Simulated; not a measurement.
PbSe:
```xyz
2
Lattice="0.0000 3.0852 3.0852 3.0852 0.0000 3.0852 3.0852 3.0852 0.0000" Properties=species:S:1:pos:R:3 pbc="T T T"
Pb     3.0852     3.0852     3.0852
Se     0.0000     0.0000     0.0000
```

Relaxed with HSE06. Special points in fractions of this cell's reciprocal vectors: Γ (0.000, 0.000, 0.000); X (0.500, 0.000, 0.500); U (0.625, 0.250, 0.625); K (0.375, 0.375, 0.750); L (0.500, 0.500, 0.500); W (0.500, 0.250, 0.750).

### Question
List the band energies nearest the valence-band maximum at these points for the unnamed program at the HSE06 level (PAW).

### Answer
In eV from the valence-band maximum; about four levels below and three above (degenerate sets whole), none deeper than 8.9 eV; points with the same levels are listed once.

```tsv
k	below	above
Γ	-6.67 -2.07 -2.07 -2.07	5.43 5.43 5.43
X	-7.85 -5.38 -3.51 -3.51	4.27 6.37 6.37
U	-8.59 -4.94 -2.96 -2.54	3.98 4.64 6.19
L	-1.66 -1.66 0.00	0.78 2.22 2.22
W	-8.56 -4.57 -4.57 -0.90	2.43 5.65 5.65
```

Space group Fm-3m (rock salt). The cell was relaxed with HSE06 under the symmetry of its start. The volume moved by -31 % from the start of the relaxation. The hybrid was solved on a coarse mesh, the path and, where they were found, the r²SCAN edge points; its band edges are the extreme levels among these. Scalar-relativistic: spin–orbit coupling is off unless named, which matters more the heavier the elements.

Potentials: the later of the program's two PAW sets.
